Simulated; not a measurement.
HgF2:
```xyz
3
Lattice="0.0000 2.7736 2.7736 2.7736 0.0000 2.7736 2.7736 2.7736 0.0000" Properties=species:S:1:pos:R:3 pbc="T T T"
Hg     0.0000     0.0000     0.0000
F      4.1604     4.1604     4.1604
F      1.3868     1.3868     1.3868
```

Relaxed with r²SCAN. Special points in fractions of this cell's reciprocal vectors: Γ (0.000, 0.000, 0.000); X (0.500, 0.000, 0.500); U (0.625, 0.250, 0.625); K (0.375, 0.375, 0.750); L (0.500, 0.500, 0.500); W (0.500, 0.250, 0.750).

**Question.** List the band energies nearest the valence-band maximum at these points for plane-wave PAW r²SCAN.

**Answer.** In eV from the valence-band maximum; about four levels below and three above (degenerate sets whole), none deeper than 8.9 eV; … stands for higher levels left out; points with the same levels are listed once.

```
k                             below  above
-  --------------------------------  -----
Γ  -1.47 -1.47 -1.47 0.00 0.00 0.00      …
X           -2.61 -1.07 -0.20 -0.20      …
U           -1.92 -1.38 -0.62 -0.20      …
L           -2.21 -2.21 -0.10 -0.10      …
W           -1.49 -1.49 -1.15 -0.13      …
```

Space group Fm-3m (fluorite). The workflow started from a Materials Project entry (that database holds measured and hypothetical structures alike); the Crystallography Open Database files this formula in space group No. 225, but the cells were not matched. Whether it is the stable phase at ambient conditions was not checked. The r²SCAN relaxation kept the symmetry of its start; whether a distortion lowers the energy is not shown. Spin–orbit coupling is left out wherever it is not named.

Potentials: the later of the program's two PAW sets.
